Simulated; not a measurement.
BaTiO3:
```xyz
5
Lattice="2.8403 1.6399 2.3313 -2.8403 1.6399 2.3313 0.0000 -3.2797 2.3313" Properties=species:S:1:pos:R:3 pbc="T T T"
Ba     0.0000     0.0000     0.0087
Ti     0.0000     0.0000     3.5997
O     -1.3930     0.8042     4.5581
O      0.0000    -1.6085     4.5581
O      1.3930     0.8042     4.5581
```

Relaxed with r²SCAN.

Q: Give charges and volumes of the independent atoms from Bader basins, plane-wave PAW r²SCAN.

A: 

```json
[
 {"atom": "Ba1", "Bader charge (e)": "+1.58", "Bader volume (Å³)": "20.6"},
 {"atom": "Ti2", "Bader charge (e)": "+2.29", "Bader volume (Å³)": "7.1"},
 {"atom": "O3", "Bader charge (e)": "-1.29", "Bader volume (Å³)": "12.5"}
]
```

Space group R3m. This is a known low-temperature phase of the composition, computed here at zero pressure and temperature. The r²SCAN relaxation kept the symmetry of its start; of distortions, only those at the zone centre were tested. No spin polarisation was allowed. Spin–orbit coupling is left out wherever it is not named.

Potentials: the earlier of the program's two PAW sets. The files were generated under PBE; for other functionals the program regenerates the frozen cores, and for LDA and PBEsol the local potential too.
